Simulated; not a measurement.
**TiH2 and its competing phases**

Level of theory: DFT PBE, scalar-relativistic, plane waves, PAW. All cells share a 420 eV cutoff and Γ-centred k meshes spaced at most about 0.3 Å⁻¹ (about 0.25 or finer for metals, 2π included). No spin polarisation.

Formation energies are uncorrected and refer to the elements' standard structures at the same level (H₂ as a molecule).

Temperature and zero-point effects are left out. With hydrogen, zero-point motion can shift formation energies by some tens of meV/atom.

The competitors are the elements and 4 reference phases of this chemical system (from databases or known types: Ti4H5, Ti4H7, TiH, TiH2), relaxed at the same level; other known phases may be missing.

The candidate was reached from: Ti2Sn type (P6_3/mmc).

```cif
data_structure
_symmetry_space_group_name_H-M 'P6_3/mmc'
_symmetry_Int_Tables_number 194
_cell_length_a 3.0720
_cell_length_b 3.0720
_cell_length_c 5.2138
_cell_angle_alpha 90.000
_cell_angle_beta 90.000
_cell_angle_gamma 120.000
_cell_volume 42.61
loop_
_atom_site_label
_atom_site_type_symbol
_atom_site_symmetry_multiplicity
_atom_site_Wyckoff_symbol
_atom_site_fract_x
_atom_site_fract_y
_atom_site_fract_z
_atom_site_occupancy
Ti1 Ti 2 c 0.33333 0.66667 0.25000 1
H1 H 2 d 0.33333 0.66667 0.75000 1
H2 H 2 a 0.00000 0.00000 0.00000 1
```

Question: Where does it stand against these competitors?

Answer: Not the lowest form: another structure of the same formula lies lower. Its formation energy is -0.240 eV/atom. The lowest competing phase at this composition is this:

```
phase       space group             source  share of atoms  ΔE_f (eV/atom)
 TiH2  I4/mmm (No. 139)  Materials Project          1.0000          -0.494
```

The candidate lies 0.25 eV/atom above this phase. The candidate matches no cell in the subsets of the Crystallography Open Database and the Materials Project at hand. A phase this far over the hull is unlikely to be made.
